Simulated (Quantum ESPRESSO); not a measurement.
# How field gradients follow strain in Cs$_{2}$NaLaCl$_{6}$ (Fm-3m)

```
CELL_PARAMETERS angstrom
      0.00000     5.57955     5.57955
      5.57955     0.00000     5.57955
      5.57955     5.57955     0.00000
ATOMIC_POSITIONS crystal
  Cs 0.75000 0.75000 0.75000
  Cs 0.25000 0.25000 0.25000
  Na 0.50000 0.50000 0.50000
  La 0.00000 0.00000 0.00000
  Cl 0.75088 0.24912 0.24912
  Cl 0.24912 0.75088 0.75088
  Cl 0.24912 0.75088 0.24912
  Cl 0.75088 0.24912 0.75088
  Cl 0.24912 0.24912 0.75088
  Cl 0.75088 0.75088 0.24912
```
The cell was made here from a computed Materials Project entry: atoms relaxed in the unchanged cell (PBE without dispersion, pw.x of a modified build of Quantum ESPRESSO, symmetry kept). The parent is Cs2NaLaCl6 in Fm-3m; whether this form has been observed was not checked. Stability against distortions was not tested. The run has no spin polarisation.

The last row's change in full: strained by +2 % along the cube axis and by -1 % across it, atoms relaxed (PBE, pw.x of Quantum ESPRESSO); the other rows go along the same path.

Method: field gradients by the PAW reconstruction of the field gradient on a scalar-relativistic PBE ground state (Quantum ESPRESSO, JTH datasets), 30 Ha, k-mesh 4×4×4 through Γ. Values are those of the named site's first atom. Cores are frozen. Against all-electron runs on small test molecules, this scheme's |Vzz| missed by −3 to −9 % on Cl. Cs, Na, La had no test against all-electron runs. Spin–orbit coupling is left out, a limit on Cs, La. The structure is static (0 K, no zero-point motion).

Unchanged cell: Vzz Cs (a.u.) = 0.000, Vzz Na (a.u.) = 0.000, Vzz La (a.u.) = 0.000, Vzz Cl1 (a.u.) = 0.231, Vzz Cl2 (a.u.) = 0.231.

Q: How do these values move along the path (axial strain (%): -2, +2)?

A: 
```json
[
 {"axial strain (%)": "-2", "Vzz Cs (a.u.)": "-0.005", "Vzz Na (a.u.)": "-0.046", "Vzz La (a.u.)": "-0.198", "Vzz Cl1 (a.u.)": "0.235", "Vzz Cl2 (a.u.)": "0.216"},
 {"axial strain (%)": "0", "Vzz Cs (a.u.)": "0.000", "Vzz Na (a.u.)": "0.000", "Vzz La (a.u.)": "0.000", "Vzz Cl1 (a.u.)": "0.231", "Vzz Cl2 (a.u.)": "0.231"},
 {"axial strain (%)": "+2", "Vzz Cs (a.u.)": "0.012", "Vzz Na (a.u.)": "0.043", "Vzz La (a.u.)": "0.173", "Vzz Cl1 (a.u.)": "0.225", "Vzz Cl2 (a.u.)": "0.237"}
]
```

As single numbers, gradients under 0.02 a.u. lie near what cutoff and mesh leave (some 0.003 a.u. in our sweeps); these rows share cutoff and mesh counts, so their differences are steadier.
